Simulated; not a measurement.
ZrSe$_{2}$:
```yaml
crystal:
  lattice:
    - [3.79746, 0.00000, 0.00000]
    - [-1.89873, 3.28870, 0.00000]
    - [0.00000, 0.00000, 6.26187]
  atoms:
    - { symbol: Zr, position: [0.00000, 0.00000, 0.00000] }
    - { symbol: Se, position: [0.33333, 0.66667, 0.24976] }
    - { symbol: Se, position: [0.66667, 0.33333, 0.75024] }
```

Relaxed with r²SCAN+D4.

### Question
Give the optical modes at the zone centre with their infrared activity from DFPT, the unnamed program at the r²SCAN+D4 level (PAW).

### Answer
Transverse frequencies, without the LO–TO term; a row sums one degenerate level.

```json
[
 {"ω (cm⁻¹)": "112", "degeneracy": "2", "IR ((D/Å)²/amu)": "40.52", "activity": "IR", "symmetry": "Eu"},
 {"ω (cm⁻¹)": "148", "degeneracy": "2", "IR ((D/Å)²/amu)": "0.00", "activity": "IR-inactive", "symmetry": "Eg"},
 {"ω (cm⁻¹)": "194", "degeneracy": "1", "IR ((D/Å)²/amu)": "0.00", "activity": "IR-inactive", "symmetry": "A1g"},
 {"ω (cm⁻¹)": "251", "degeneracy": "1", "IR ((D/Å)²/amu)": "1.38", "activity": "IR", "symmetry": "A2u"}
]
```

### Question
How high does the top mode go among those that the LO–TO term moves?

### Answer
239 cm⁻¹ for q along x, 239 cm⁻¹ for q along y, 263 cm⁻¹ for q along z.

Space group P-3m1 (CdI2 type). The cell was relaxed with r²SCAN+D4 under the symmetry of its start; phonons on a q-mesh show no instability. The run is not spin-polarised.

Potentials: the later of the program's two PAW sets.
